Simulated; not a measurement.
One stationary structure of Re. Space group P6₃/mmc (No. 194), hcp (Mg type). Level of theory: r2SCAN (plane waves to 500 eV, PAW, scalar-relativistic).

```xyz
2
Lattice="2.7578 0.0000 0.0000 -1.3789 2.3884 0.0000 0.0000 0.0000 4.4628" Properties=species:S:1:pos:R:3 pbc="T T T"
Re     0.0000     1.5922     3.3471
Re     1.3789     0.7961     1.1157
```

For Re, the volume per atom is 14.70 Å³. The band gap is no gap (metallic), the density of states at the Fermi level is about 0.73 states/eV/atom (0.05 eV Fermi–Dirac broadening, 19×19×11 k-mesh) and the shortest distances comes out as Re–Re 2.74 Å. The k-mesh comes out as 19×19×11.

No spin polarisation in the result.

The run could not lose the symmetry of its start; a randomly shaken copy of 2 atoms returns to this structure.

All atoms sit on sites fixed by symmetry, so only the cell could relax.
